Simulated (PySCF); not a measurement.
What different calculations give for C4H8BN (SMILES C=C1CNB1C)

```tsv
quantity	value	level	conditions
dipole moment	1.20 D	B3LYP/def2-TZVP, PySCF	[1]
dipole moment	1.27 D	PBE/def2-TZVP, PySCF	[1]
highest occupied level	-7.02 eV	B3LYP/def2-TZVP, PySCF	[1]
highest occupied level	-6.11 eV	PBE/def2-TZVP, PySCF	[1]
mean static polarisability	69.8 bohr³	B3LYP/def2-TZVP, PySCF	[1]
mean static polarisability	71.6 bohr³	PBE/def2-TZVP, PySCF	[1]
orbital gap	6.32 eV	B3LYP/def2-TZVP, PySCF	[1]
orbital gap	4.65 eV	PBE/def2-TZVP, PySCF	[1]
```

[1] gas phase, geometry B3LYP-D3(BJ)/def2-SVP.

Read each number with its level of theory.
